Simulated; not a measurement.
RbBr (rock salt, space group No. 225) at seven volumes, DFT-LDA with PAW potentials, scaled uniformly. One row is withheld.

```csv
V (Å³/atom),P (GPa),gap on the k-mesh (eV)
33.718,?,?
34.830,1.34,4.33
35.941,0.61,4.24
37.053,0.00,4.16
38.165,-0.50,4.08
39.276,-0.92,4.01
40.388,-1.27,3.94
```

Task: Fit the shown pressures and predict the withheld one.

Result: P = (3/2)B₀(x^(7/2) − x^(5/2))[1 + (3/4)(B′ − 4)(x − 1)] with x = (V₀/V)^(2/3). Least squares on the six rows gives V₀ = 37.058 Å³/atom, B₀ = 18.4 GPa, B′ = 5.16. At V = 33.718, x = 1.0650 and P = 2.22 GPa. The run itself gave 2.21 GPa.

Task: Do the same for the gap.

Result: A parabola in y = ln(V/V₀) gives E_g = 4.16 + (-2.7)y + (2)y² eV; at y = -0.0945 that is 4.42 eV. The run gave 4.43 eV.

Space group Fm-3m (rock salt). Symmetry was held in the LDA relaxation; phonons on a q-mesh show no instability. Scalar-relativistic: spin–orbit coupling is off unless named, which matters more the heavier the elements.

Potentials: the later of the program's two PAW sets.
